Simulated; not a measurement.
**Li2ZnCl4: which input changes reach the field gradients?**

Cell: an entry of the Crystallography Open Database (COD).

Space group Fd-3m:1 (No. 227); a = 10.3458 Å.

| site | Wyckoff | site symmetry | x | y | z |
| --- | --- | --- | --- | --- | --- |
| Li | 16d | .-3m | 0.1250 | 0.1250 | 0.6250 |
| Zn | 8a | -43m | 0.7500 | 0.7500 | 0.2500 |
| Cl | 32e | .3m | 0.8779 | 0.8779 | 0.3779 |

One atom of each set is listed; the run and its k-mesh use a cell of 14 atoms with edges of 7.32, 7.32, 7.32 Å.

Reference run. Method: Kohn–Sham DFT, PBE, plane waves and PAW, scalar-relativistic, 420 eV cutoff, Γ-centred 5×5×5 k-points, Fermi–Dirac smearing 0.02 eV.

It gives V_zz (10²¹ V/m²) Cl 12.50 (η 0.00), among others. Each of these runs changes the input as listed (caps on SCF iterations aside):

A. scf.initial_density.chi_scale: not typed → 0.0; total_charge: not typed → 1
B. total_charge: not typed → 1; scf.occupations.method: fermi_dirac → methfessel_paxton; scf.occupations.width: 0.02 → 0.3

(1) Which of these changes matter for the gradients?

Answers

(1) 

```csv
run,Cl V_zz (η),"largest change of a gradient tensor, all atoms",note
A,10.95 (0.00),1.55,converged; cell charge +1 on a uniform background; no gap left; odd number of electrons without spin polarisation
B,10.71 (0.00),1.80,converged; cell charge +1 on a uniform background; no gap left; odd number of electrons without spin polarisation
```

Several of them move the gradients by like amounts, and they share one change: total_charge: not typed → 1.

In run A the shift comes from total_charge: the other keys steer the path to self-consistency or leave the density as it is.


On the reference run: With these PAW files V_zz is typically within 2 to 3 % of all-electron values, but misses above 10 % occur on Li.

Time and hardware: 3 timed runs behind this (inputs of 14 atoms) needed 16 to 20 s of wall time each, on one thread of Arm Neoverse V1. Launch command: `dft run input.yaml --threads 1 --pin off --max-ram 2560MiB --backend cpu --events-out ev --progress --plain --runs-dir out`. The hosts were shared, and the program was a development build.
